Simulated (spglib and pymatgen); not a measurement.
## CaBr₂: one structure

An unreduced description of a crystal follows.

```yaml
crystal:
  lattice:
    - [4.31566, -3.74533, -8.85339]
    - [-1.52821, -9.19519, 4.91405]
    - [-2.66553, 8.12038, -4.35079]
  atoms:
    - { symbol: Br, position: [0.36683, 0.03452, 0.61210] }
    - { symbol: Br, position: [0.53936, 0.70705, 0.61210] }
    - { symbol: Br, position: [0.03936, 0.20705, 0.61210] }
    - { symbol: Br, position: [0.76391, 0.43160, 0.06120] }
    - { symbol: Br, position: [0.86683, 0.53452, 0.61210] }
    - { symbol: Br, position: [0.26391, 0.93160, 0.06120] }
    - { symbol: Br, position: [0.09138, 0.25907, 0.06120] }
    - { symbol: Br, position: [0.59138, 0.75907, 0.06120] }
    - { symbol: Ca, position: [0.06537, 0.23306, 0.33665] }
    - { symbol: Ca, position: [0.56537, 0.23306, 0.33665] }
    - { symbol: Ca, position: [0.56537, 0.73306, 0.33665] }
    - { symbol: Ca, position: [0.06537, 0.73306, 0.33665] }
```

### Question
Reduce this cell to its standard setting and name the space group.

### Answer
Orthorhombic, point group mmm, Pearson symbol oP6; the primitive cell holds 6 atoms. Sites, in one of the equivalent choices of origin:

Space group Pnnm (No. 58); a = 6.6550 Å, b = 6.9055 Å, c = 4.3658 Å, α = β = γ = 90.00°

```csv
atom,site,symmetry,x,y,z
Ca,2a,..2/m,0.0000,0.0000,0.0000
Br,4g,..m,0.2754,0.3275,0.0000
```

Structure: Materials Project mp-22888, relaxed with DFT. Analysis: spglib and pymatgen, 0.01 Å.
